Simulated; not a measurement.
Relaxation of Co$_{6}$Si$_{5}$Sn

Level of theory: DFT PBEsol, scalar-relativistic, plane waves, PAW. (420 eV cutoff, 12×12×6 k-mesh, Gaussian smearing of 0.10 eV, no spin polarisation)

What was changed: 5 of 6 Sn sites taken by Si, cell and atoms relaxed.

Command:

```bash
dft run input.yaml --threads 2 --pin off --max-ram 5120MiB --backend cpu --events-out ev --progress --plain --runs-dir out
```

Input:

```yaml
crystal:
  lattice:
    - [2.4258734535, -4.2017360742, 0.0]
    - [-4.851746907, 0.0, 0.0]
    - [0.0, 0.0, -7.5563611028]
  atoms:
    - { symbol: Co, position: [0.5, 0.0, 0.5] }
    - { symbol: Co, position: [0.5, 0.0, 0.0] }
    - { symbol: Co, position: [0.5, 0.5, 0.5] }
    - { symbol: Co, position: [0.5, 0.5, 0.0] }
    - { symbol: Co, position: [0.0, 0.5, 0.0] }
    - { symbol: Co, position: [0.0, 0.5, 0.5] }
    - { symbol: Si, position: [0.6666666667, 0.3333333333, 0.25] }
    - { symbol: Sn, position: [0.6666666667, 0.3333333333, 0.75] }
    - { symbol: Si, position: [0.3333333333, 0.6666666667, 0.25] }
    - { symbol: Si, position: [0.3333333333, 0.6666666667, 0.75] }
    - { symbol: Si, position: [0.0, 0.0, 0.5] }
    - { symbol: Si, position: [0.0, 0.0, 1.0] }
basis:
  ecutwfc: 420
kpoints:
  mp_grid: { grid: [12, 12, 6] }
hamiltonian:
  xc: pbesol
scf:
  occupations: { method: gaussian, width: 0.1 }
output:
  forces: true
  stress: true
  eigenvalues: true
relax:
  adjacent_minimum: "off"
  f_tol: 0.015
  max_steps: 60
  cell: { stress_tol: 0.15 }
```

F is the free energy. Steps run on the plane waves of an earlier cell, but the last one, and at times one on the way, on a freshly chosen basis, so a repeated geometry can differ a little in energy.

Steps:

```csv
step,F − F(1) (eV),largest force component (eV/Å),V (Å³/atom),P (GPa)
1,0.0000,1.602,12.837,3.10
2,-0.5341,0.727,12.949,0.26
3,-0.6495,0.117,12.924,0.66
4,-0.6496,0.139,13.040,-0.96
5,-0.6555,0.004,12.971,0.02
6,-0.6572,0.004,12.971,0.03
```

Relaxed structure:

```cif
data_structure
_symmetry_space_group_name_H-M 'P 1'
_symmetry_Int_Tables_number 1
_cell_length_a 4.8289
_cell_length_b 4.8289
_cell_length_c 7.7078
_cell_angle_alpha 90.000
_cell_angle_beta 90.000
_cell_angle_gamma 120.000
_cell_volume 155.65
loop_
_atom_site_label
_atom_site_type_symbol
_atom_site_fract_x
_atom_site_fract_y
_atom_site_fract_z
_atom_site_occupancy
Co1 Co 0.49762 0.99523 0.48576 1
Co2 Co 0.49762 0.99523 0.01424 1
Co3 Co 0.49762 0.50238 0.48576 1
Co4 Co 0.49762 0.50238 0.01424 1
Co5 Co 0.00477 0.50238 0.01424 1
Co6 Co 0.00477 0.50238 0.48576 1
Si1 Si 0.66667 0.33333 0.25000 1
Sn1 Sn 0.66667 0.33333 0.75000 1
Si2 Si 0.33333 0.66667 0.25000 1
Si3 Si 0.33333 0.66667 0.75000 1
Si4 Si 0.00000 0.00000 0.48670 1
Si5 Si 0.00000 0.00000 0.01330 1
```

The structure is hexagonal, space group P-6m2 (No. 187). The conventional cell has a = 4.829 Å, b = 4.829 Å, c = 7.708 Å, α = 90.00°, β = 90.00°, γ = 120.00°. Co (site symmetry m) has 5 Si at 2.28 to 2.46 Å and 4 Co at 2.38 to 2.45 Å and 1 Sn at 2.48 Å as nearest neighbours. Around Si (site symmetry -6m2) lie 6 Co at 2.30 Å. Sn (site symmetry -6m2) has 6 Co at 2.48 Å and 3 Si at 2.79 Å as nearest neighbours. Si (site symmetry -6m2) has 6 Co at 2.28 Å as nearest neighbours. Si (site symmetry -6m2) has 6 Co at 2.46 Å and 3 Sn at 2.79 Å as nearest neighbours. Around Si (site symmetry 3m) lie 6 Co at 2.41 Å.

The run converged. It took 4 min on 2 threads of Intel(R) Xeon(R) Platinum 8488C (Sapphire Rapids) (shared host), peak memory 1 GiB.